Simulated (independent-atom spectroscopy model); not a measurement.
**GdHoAl₆: electron backscattering and penetration**

Material: GdHoAl₆, density 5.15 g/cm³ (from a DFT-relaxed cell). Monte Carlo simulation with 6000 electron tracks, free-atom Dirac elastic cross sections and the Joy-Luo stopping power; no straggling, secondaries or channelling.

Beam tilt 30° from the normal.

```
beam (keV)  backscatter coefficient  mean exit energy / beam energy  depth holding 99 % of tracks (nm)  median deposition depth (nm)  radius holding 90 % of exits (nm)
        20                     0.41                            0.74                               1800                           520                                990
        25                     0.41                            0.74                               2600                           740                               1500
        50                     0.42                            0.74                               7900                          2300                               4600
```

Run: 2.8 s of CPU time on 1 thread of Intel(R) Xeon(R) Processor @ 2.60GHz (shared host), peak memory 0.87 GiB.
